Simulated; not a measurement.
# HfMg$_{3}$: what symmetry allows forces and stress to be

```xyz
4
Lattice="4.4334 0.0000 0.0000 0.0000 4.4334 0.0000 0.0000 0.0000 4.4334" Properties=species:S:1:pos:R:3 pbc="T T T"
Mg    2.2167    2.2167    0.0000
Mg    2.2167    0.0000    2.2167
Mg    0.0000    2.2167    2.2617
Hf    0.0000    0.0000    0.0000
```

Computed with DFT PBE, scalar-relativistic, plane waves, PAW.

Cutoff 420 eV; k points 8×8×8 on the computed 4-atom cell (Γ-centred); Gaussian smearing, width 0.10 eV; no spin polarisation.

This distorted cell has space group Pmm2, with 4 operations.

Without a calculation: in which directions can each atom feel a force?

A force must be left unchanged by every operation that keeps its atom in place, so it lies in the space that those operations leave fixed. Atoms that the group maps onto each other feel forces of one size.
| atom | site symmetry | operations at the site | equivalent to atom | allowed force (Cartesian) |
| --- | --- | --- | --- | --- |
| Mg1 | mm2 | 4 | 1 | along (0.00, 0.00, 1.00) |
| Mg2 | mm2 | 4 | 2 | along (0.00, 0.00, 1.00) |
| Mg3 | mm2 | 4 | 3 | along (0.00, 0.00, 1.00) |
| Hf4 | mm2 | 4 | 4 | along (0.00, 0.00, 1.00) |

That leaves 4 independent force components of 12, tied by 1 condition that the forces sum to zero, so 3 remain. A relaxation in this cell that keeps the symmetry moves the atoms in these directions alone.

And the stress tensor?

It must be invariant under the point group, which leaves 3 independent components: yz, xz, xy vanish.

Do the computed values obey this?

Yes. Forces (eV/Å):
```
Mg1  0.000  0.000  0.064
Mg2  0.000  0.000  0.009
Mg3  0.000  0.000 -0.200
Hf4  0.000  0.000  0.126
```

Stress (GPa, compression positive, xx yy zz yz xz xy): 0.09 0.11 0.10 0.00 0.00 0.00. The program imposes the same operations on density, forces and stress, so this confirms the analysis and is no independent test of the calculation.

Spin–orbit coupling is left out, which can shift energies with elements as heavy as these.

Cost: the PBE single point behind this (4 atoms in its input) needed 50 s of wall time on one thread (processor not recorded). Command: `dft run input.yaml --threads 1 --pin off --max-ram 1331MiB --backend cpu --events-out ev --progress --plain --runs-dir out`. The program was a development build.
